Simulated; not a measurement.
Volume from LDA minus that from PBE (% of the latter), each on its own relaxed cell (plane waves, PAW; no spin–orbit coupling, no Hubbard U), by class (classes overlap):

```tsv
class	phases	mean	median	mean absolute	10th percentile	90th percentile	share above zero (%)
elements	21	-7.8	-9.3	9.2	-11.2	-4.1	5
intermetallics	114	-6.9	-6.9	6.9	-9.1	-5.0	0
oxides of main-group metals	22	-9.1	-7.4	9.1	-17.1	-6.6	0
transition-metal oxides	17	-8.1	-6.6	8.1	-13.7	-5.4	0
rare-earth compounds	17	-7.6	-7.0	7.6	-10.0	-5.4	0
halides	57	-15.2	-13.7	15.2	-23.0	-9.3	0
sulfides, selenides and tellurides	87	-10.5	-8.7	10.5	-20.1	-5.9	0
nitrides	20	-7.3	-5.3	7.3	-9.5	-4.0	0
phosphides, arsenides and antimonides	33	-6.5	-6.6	6.5	-8.2	-4.3	0
carbides, borides and silicides	42	-5.7	-4.6	5.7	-6.6	-3.9	0
layered and molecular crystals	47	-20.0	-19.7	20.0	-24.5	-11.6	0
crystals with elements from indium on	219	-9.3	-7.8	9.3	-17.0	-4.9	0
all crystals	427	-8.8	-7.4	8.8	-15.2	-4.6	0
```

Some cases that may be named, with their rank among the 427 from the lowest: SiSe2, Ibam (Se on 8j, Si on 4a) -29.6 % (rank 4); BN, P6_3/mmc (B on 2c, N on 2d) -24.2 % (rank 6); CaO, rock salt -7.4 % (rank 215); SrO, rock salt -7.4 % (rank 217); BN, wurtzite -3.6 % (rank 425); BC5, I-4m2 (B on 2c, C on 4e, C on 2b, C on 4f) -3.4 % (rank 426).

The phases are those computed here (of each formula those with measured values and the lowest at some level), not a balanced benchmark, and neither functional is the truth. Pairs that end in unlike spin orders or unlike minima (c/a over 6 % apart, 30 % for weakly bound crystals), magnets with 4f shells, solids of gases and phases set aside for tests are left out. The one case above zero, an element, lies far from all the others and most likely still compares two unlike minima. It distorts the mean of the elements, so the median is the better guide there.

2 of the phases carry moments, in the orders computed and without U. 2 hold 4f electrons in the valence, where a lower state may exist. 53 are weakly bound layers, chains or molecules. 15 relaxed far from the usual cell at some level.

Relaxed far from the usual cell of the phase: SiSe2, Ibam (Se on 8j, Si on 4a) with PBE; BN, P6_3/mmc (B on 2c, N on 2d) with PBE. Standing as an ambient phase not checked: BC5, I-4m2 (B on 2c, C on 4e, C on 2b, C on 4f). Weakly bound layers, chains or molecules computed without a dispersion correction, so cells and soft constants are ill determined: SiSe2, Ibam (Se on 8j, Si on 4a) with LDA; SiSe2, Ibam (Se on 8j, Si on 4a) with PBE; BN, P6_3/mmc (B on 2c, N on 2d) with LDA; BN, P6_3/mmc (B on 2c, N on 2d) with PBE. All cells were relaxed under the symmetry of their starts (and spin orders); stability against distortions was not tested throughout. Scalar-relativistic: spin–orbit coupling is off unless named, which matters more the heavier the elements.

Potentials: the later of the program's two PAW sets.

The program is a plane-wave DFT code.
